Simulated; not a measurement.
Q: Name crystals whose computed values (plane-wave PAW LDA) fall in these windows: B₀ by P(V) fit (GPa) 110 to 140; highest Γ mode, no LO–TO term (cm⁻¹) 270 to 390.

A: 

```json
[
 {"crystal": "TiAl, CsCl type", "B₀ by P(V) fit (GPa)": "125", "highest Γ mode, no LO–TO term (cm⁻¹)": "328"},
 {"crystal": "CaO, rock salt", "B₀ by P(V) fit (GPa)": "129", "highest Γ mode, no LO–TO term (cm⁻¹)": "291"},
 {"crystal": "TiAl, P-6m2 (Ti on 1a, Al on 1d)", "B₀ by P(V) fit (GPa)": "115", "highest Γ mode, no LO–TO term (cm⁻¹)": "345"}
]
```
Others may fit too.

Not the usual ambient phase: TiAl, CsCl type; TiAl, P-6m2 (Ti on 1a, Al on 1d). Perhaps ordered models of mixed-site phases: TiAl, P-6m2 (Ti on 1a, Al on 1d). Unstable at this level: TiAl, CsCl type. All cells were relaxed under the symmetry of their starts (and spin orders); stability against distortions was not tested throughout. Named crystals with no word on spin ran without spin polarisation.

Potentials: the earlier of the program's two PAW sets. The files were generated under PBE; for other functionals the program regenerates the frozen cores, and for LDA and PBEsol the local potential too.
